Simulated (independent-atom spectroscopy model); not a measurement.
**AlIr: photoelectron survey**

Material: AlIr, density 13.553 g/cm³ (from a DFT-relaxed cell). Peak areas are calculated for a homogeneous solid (computed cross sections, dipole angular factors, TPP-2M paths, tabulated binding energies of the elements, no chemical shifts). The TPP-2M gap parameter is set to 0, which shortens the paths if the solid is an insulator. At this photon energy non-dipole terms are ignored and TPP-2M is extrapolated. Listed are full shells bound by more than 14 eV, with kinetic energy above 150 eV and area above 1 % of the strongest (a doublet is listed only if both partners pass the cuts on binding and kinetic energy, and then whole if its stronger partner passes 1 %); Auger lines and the 2s levels of N, O and F are left out, and shallow levels are bands in real solids.

Input settings:

```yaml
task: "xps"
elements: ["Al", "Ir"]
counts: [1, 1]
density: 13.553   # g/cm^3
photon_energy: 5414.7   # eV
source_analyser_angle: 54.7   # deg
valence_electrons: 12
tpp_gap_parameter: 0.0   # eV
```

Conditions: photon energy 5414.7 eV, 54.7° between source and analyser.

```csv
binding energy (eV),assignment,relative intensity
48.0,Ir 5p3/2,4.6
60.8,Ir 4f7/2,3.9
63.0,Ir 5p1/2,2.6
63.8,Ir 4f5/2,3.1
95.2,Ir 5s,2.5
117.8,Al 2s,1.4
296.3,Ir 4d5/2,25.0
311.9,Ir 4d3/2,18.6
495.8,Ir 4p3/2,26.5
577.8,Ir 4p1/2,14.1
691.1,Ir 4s,11.4
1559.0,Al 1s,18.6
2040.0,Ir 3d5/2,100.0
2116.0,Ir 3d3/2,72.5
2551.0,Ir 3p3/2,73.8
2909.0,Ir 3p1/2,33.5
3174.0,Ir 3s,21.5
```
